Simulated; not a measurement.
### Question
Each is relaxed and computed with PBEsol in a plane-wave PAW code. Which alone has a direct gap?
A) Sr2TaNO3, Immm (Pearson symbol oI14)
B) Sr2CaWO6, I4/m (Pearson symbol tI20)
C) Ta2O5, Cmmm (Ta on 4i, O on 4j, O on 4i, O on 2a)
D) SrLi2Ta2O7, I4/mmm (Pearson symbol tI24)

### Answer
A, Sr2TaNO3, Immm (Pearson symbol oI14). Sr2TaNO3: gap 0.59 eV (direct); SrLi2Ta2O7: gap 2.18 eV (indirect); Sr2CaWO6: gap 3.05 eV (indirect); Ta2O5: gap 2.16 eV (indirect). Standing as an ambient phase not checked: Sr2TaNO3, Immm (Pearson symbol oI14); SrLi2Ta2O7, I4/mmm (Pearson symbol tI24); Sr2CaWO6, I4/m (Pearson symbol tI20); Ta2O5, Cmmm (Ta on 4i, O on 4j, O on 4i, O on 2a). Perhaps ordered models of mixed-site phases: Sr2TaNO3, Immm (Pearson symbol oI14). Unstable at this level: Sr2TaNO3, Immm (Pearson symbol oI14). Ta2O5 also shows a weak imaginary mode at Γ (23i cm⁻¹). All cells were relaxed under the symmetry of their starts (and spin orders); stability against distortions was not tested throughout. Rows with no word on spin ran without spin polarisation. Spin–orbit coupling is left out wherever it is not named.

Potentials: the later of the program's two PAW sets.
